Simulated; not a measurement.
KNdS2:
```yaml
crystal:
  lattice:
    - [2.09301, 1.20840, 7.30275]
    - [-2.09301, 1.20840, 7.30275]
    - [0.00000, -2.41680, 7.30275]
  atoms:
    - { symbol: K, position: [0.00000, 0.00000, 0.00000] }
    - { symbol: Nd, position: [0.50000, 0.50000, 0.50000], spin: 3.1 }
    - { symbol: S, position: [0.23542, 0.23542, 0.23542], spin: -0.1 }
    - { symbol: S, position: [0.76458, 0.76458, 0.76458], spin: -0.1 }
```

Relaxed with r²SCAN. Special points in fractions of this cell's reciprocal vectors: Γ (0.000, 0.000, 0.000); T (0.500, 0.500, 0.500); H2 (0.815, 0.185, 0.500); H0 (0.500, -0.185, 0.185); L (0.500, 0.000, 0.000); S0 (0.342, -0.342, 0.000); S2 (0.658, 0.000, 0.342); F (0.500, 0.000, 0.500).

List the band energies nearest the valence-band maximum at these points for DFT-r²SCAN with PAW potentials.

In eV from the valence-band maximum; about four levels below and three above (degenerate sets whole), none deeper than 8.9 eV; points with the same levels are listed once.

```csv
k,below,above
Γ ↑,-0.43 -0.43 -0.43 -0.32 -0.23 -0.23,2.36 2.37 2.37
T ↑,-0.44 -0.44 -0.32 -0.31 -0.31,2.21 2.33 2.33
H2 ↑,-0.72 -0.33 -0.27 -0.25,1.86 1.86 1.94
L ↑,-0.87 -0.42 -0.11 -0.05,1.86 1.98 2.05
F ↑,-0.83 -0.42 -0.02 0.00,1.86 2.03 2.06
Γ ↓,-1.53 -1.53 -0.37 -0.15 -0.15,3.22 3.72 3.72
T ↓,-1.47 -1.47 -1.09 -0.26 -0.26,3.18 3.63 3.69 3.69
H2 ↓,-1.50 -1.05 -1.00 -0.66,3.24 3.26 3.33
L ↓,-1.29 -1.22 -0.79 -0.54,3.25 3.33 3.44 3.45
S0 ↓,-1.53 -1.03 -1.02 -0.66,3.25 3.26 3.33
F ↓,-1.26 -1.21 -0.53 -0.47,3.09 3.25 3.36
```

Space group R-3m. The workflow started from an entry of the Crystallography Open Database (COD, 301 K). Its standing as an ambient phase is unchecked. Symmetry was held in the r²SCAN relaxation; its stability against distortions is not shown here. Magnetic state: ferromagnetic, the only order run, not a proven ground state. The cell computed holds one magnetic atom, so no antiferromagnetic order was within reach. Caveat: open 4f shells can settle in a state that is not the lowest. Other orbital occupations within this spin state were not tried. No Hubbard U is applied. Point labels and valley counts follow the cell and symmetry of the run, lower than the named group. Scalar-relativistic: spin–orbit coupling is off unless named, which matters more the heavier the elements.

Potentials: the later of the program's two PAW sets.
